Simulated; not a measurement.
## K2PH3SeO8: Quadrupolar parameters

The cell is a Materials Project structure (computed, not necessarily an observed phase), taken as it stands.

Space group Pc (No. 7); a = 7.3957, b = 7.6028, c = 9.7047 Å, β = 128.87°.

| site | Wyckoff | site symmetry | x | y | z |
| --- | --- | --- | --- | --- | --- |
| K1 | 2a | 1 | 0.9991 | 0.9444 | 0.9988 |
| K3 | 2a | 1 | 0.7863 | 0.4514 | 0.0824 |
| H5 | 2a | 1 | 0.3539 | 0.7365 | 0.7549 |
| H7 | 2a | 1 | 0.2676 | 0.7501 | 0.3957 |
| H9 | 2a | 1 | 0.5025 | 0.6770 | 0.1837 |
| P | 2a | 1 | 0.2343 | 0.4616 | 0.0407 |
| Se | 2a | 1 | 0.5366 | 0.9524 | 0.0328 |
| O15 | 2a | 1 | 0.4843 | 0.5387 | 0.1886 |
| O17 | 2a | 1 | 0.5413 | 0.8627 | 0.1944 |
| O19 | 2a | 1 | 0.2778 | 0.9499 | 0.3852 |
| O21 | 2a | 1 | 0.2348 | 0.6172 | 0.3892 |
| O23 | 2a | 1 | 0.2062 | 0.6997 | 0.6288 |
| O25 | 2a | 1 | 0.5702 | 0.2124 | 0.4342 |
| O27 | 2a | 1 | 0.7529 | 0.9049 | 0.6229 |
| O29 | 2a | 1 | 0.0397 | 0.4084 | 0.4596 |

One atom of each set is listed.

The numbers come from a DFT calculation (r2SCAN, plane waves and PAW, scalar-relativistic, 500 eV cutoff, Γ-centred 4×3×3 k-points, Fermi–Dirac smearing 0.02 eV).

Conventions: |V_zz| ≥ |V_yy| ≥ |V_xx|, η = (V_xx − V_yy)/V_zz, C_Q = eQV_zz/h.

³⁹K: I = 3/2, Q = 60.30 mb; 2H: I = 1, Q = 2.858 mb; O-17: I = 5/2, Q = -25.58 mb. Quadrupole moments are those of Pyykkö's year-2017 table.

Question: Give the quadrupolar parameters of the distinct sites.

Answer: 

```json
{"site": "K1", "atoms": "2", "first shell": "9 O at 2.75–3.24 Å", "V_zz (10²¹ V/m²)": "-1.23", "η": "0.15", "C_Q (MHz)": "-1.79"}
{"site": "K3", "atoms": "2", "first shell": "9 O at 2.77–3.29 Å", "V_zz (10²¹ V/m²)": "-1.46", "η": "0.23", "C_Q (MHz)": "-2.13"}
{"site": "H5", "atoms": "2", "first shell": "1 O at 1.04 Å; also 1 O at 1.50 Å", "V_zz (10²¹ V/m²)": "1.70", "η": "0.20", "C_Q (MHz)": "0.117"}
{"site": "H7", "atoms": "2", "first shell": "1 O at 1.03 Å; also 1 O at 1.53 Å", "V_zz (10²¹ V/m²)": "1.95", "η": "0.11", "C_Q (MHz)": "0.135"}
{"site": "H9", "atoms": "2", "first shell": "1 O at 1.07 Å; also 1 O at 1.43 Å", "V_zz (10²¹ V/m²)": "1.33", "η": "0.14", "C_Q (MHz)": "0.092"}
{"site": "P", "atoms": "2", "first shell": "4 O at 1.50–1.59 Å", "V_zz (10²¹ V/m²)": "-4.43", "η": "0.25", "C_Q (MHz)": "–"}
{"site": "Se", "atoms": "2", "first shell": "4 O at 1.66–1.69 Å", "V_zz (10²¹ V/m²)": "-3.03", "η": "0.51", "C_Q (MHz)": "–"}
{"site": "O15", "atoms": "2", "first shell": "1 H at 1.07 Å, 1 P at 1.58 Å, angle 116°; also 2 K at 2.98–3.06 Å", "V_zz (10²¹ V/m²)": "11.17", "η": "0.70", "C_Q (MHz)": "-6.91"}
{"site": "O17", "atoms": "2", "first shell": "1 Se at 1.69 Å; also 1 H at 1.43 Å, 2 K at 3.13–3.24 Å", "V_zz (10²¹ V/m²)": "17.66", "η": "0.15", "C_Q (MHz)": "-10.9"}
{"site": "O19", "atoms": "2", "first shell": "1 Se at 1.68 Å; also 1 H at 1.53 Å, 2 K at 2.93–2.99 Å", "V_zz (10²¹ V/m²)": "18.02", "η": "0.13", "C_Q (MHz)": "-11.1"}
{"site": "O21", "atoms": "2", "first shell": "1 H at 1.03 Å, 1 P at 1.59 Å, angle 117°; also 2 K at 3.01–3.29 Å", "V_zz (10²¹ V/m²)": "11.65", "η": "0.68", "C_Q (MHz)": "-7.20"}
{"site": "O23", "atoms": "2", "first shell": "1 H at 1.04 Å, 1 P at 1.58 Å, angle 116°; also 2 K at 2.97–3.07 Å", "V_zz (10²¹ V/m²)": "11.47", "η": "0.76", "C_Q (MHz)": "-7.09"}
{"site": "O25", "atoms": "2", "first shell": "1 Se at 1.69 Å; also 1 H at 1.50 Å, 2 K at 2.88–3.06 Å", "V_zz (10²¹ V/m²)": "17.79", "η": "0.20", "C_Q (MHz)": "-11.0"}
{"site": "O27", "atoms": "2", "first shell": "1 Se at 1.66 Å; also 3 K at 2.77–2.97 Å", "V_zz (10²¹ V/m²)": "18.57", "η": "0.03", "C_Q (MHz)": "-11.5"}
{"site": "O29", "atoms": "2", "first shell": "1 P at 1.50 Å; also 3 K at 2.75–2.98 Å", "V_zz (10²¹ V/m²)": "8.03", "η": "0.18", "C_Q (MHz)": "-4.97"}
```

At O17, O19, O25 and O27 V_zz points along its bond to Se (within 3°) in each case. At H5, H7 and H9 V_zz points along its bond to O (within 1°) in each case. At O15 and O21 V_zz runs parallel to the line that joins its two neighbours (within 7°) in each case.

P, Se have no stable isotope with a ground-state quadrupole moment in the table, so no C_Q is given.

The largest force is 1.1 eV/Å, so the atoms aren't at the calculated equilibrium and relaxing them would move these values.

Hardware: 1 thread of Arm Neoverse V2 (aarch64; 8 cores open to the job, memory cap 2.5 GiB, no GPU), a shared host with a load of 0.5 a core. Wall time 4.3 min, CPU time 4.3 min, peak memory 1.8 GiB.
